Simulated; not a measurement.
**Question.** Monolayer Ag (buckled honeycomb, P-3m1 in the vacuum cell, 2 atoms) is relaxed with DFT-PBE with PAW potentials. What in-plane lattice and thickness result?

**Answer.** a = 2.852 Å; 2.47 Å between the outermost nuclei.

Electronic character: metallic. Work function: 4.66 eV. Gap with spin–orbit coupling: none. Highest zone-centre frequency: 101 cm^-1. Dynamical stability at Γ: no clearly imaginary mode.

The layer was typed in or built on a layer type; whether it exists free-standing was not checked. Symmetry was held in the PBE relaxation. The run is not spin-polarised. As this level gives no gap, phonon frequencies hold no LO–TO term and depend on the k-mesh and smearing (Fermi–Dirac, 0.1 eV here). Scalar-relativistic: spin–orbit coupling is off unless named, which matters more the heavier the elements.

Potentials: the later of the program's two PAW sets.
